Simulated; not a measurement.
**(C,Sn) mixing in the structure of Ta$_{2}$C**

The calculation used an electronic-structure code, DFT PBEsol, scalar-relativistic, plane waves, PAW. Settings: 420 eV cutoff, 6×6×6 k-mesh, Gaussian smearing of 0.10 eV, no spin polarisation.

Starting point, cell and atoms relaxed:

```
CELL_PARAMETERS angstrom
0.00000 0.00000 -4.91598
-4.64398 -2.68120 0.00000
0.00000 5.36241 0.00000
ATOMIC_POSITIONS crystal
Ta 0.74657 0.66667 0.66667
Ta 0.74657 0.00000 0.33333
Ta 0.74657 0.33333 0.00000
Ta 0.25343 0.33333 0.33333
Ta 0.25343 0.66667 0.00000
Ta 0.25343 0.00000 0.66667
C 0.00000 0.33333 0.66667
C 0.00000 0.66667 0.33333
C 0.00000 0.00000 0.00000
```

Sn takes some of the 3 C sites (atoms counted from 1 in the order above); cell and atoms are relaxed within the symmetry of each ordered start. The mixing energy is per mixed site over the two end members in this structure and cell, which needn't be the stable phases, so a gain doesn't show that the mixture is stable. These are small ordered cells, not random alloys.

Spin–orbit coupling is left out, which can shift energies with elements as heavy as these.

Task: Give the relaxed cell with Sn on sites 7 9.

Result:
```
CELL_PARAMETERS angstrom
0.00000 0.00000 -4.94585
-5.62177 -3.24573 0.00000
0.00000 6.49147 0.00000
ATOMIC_POSITIONS crystal
Ta 0.73561 0.66667 0.58928
Ta 0.73561 0.92261 0.33333
Ta 0.73561 0.41072 0.07739
Ta 0.26439 0.41072 0.33333
Ta 0.26439 0.66667 0.07739
Ta 0.26439 0.92261 0.58928
Sn 0.00000 0.33333 0.66667
C 0.00000 0.66667 0.33333
Sn 0.00000 0.00000 0.00000
```
Mixing energy 1469.4 meV/site, space group P-31m (162).

Cost: 4 runs of about 14 core-minutes in all, on Arm Neoverse V1 (shared hosts).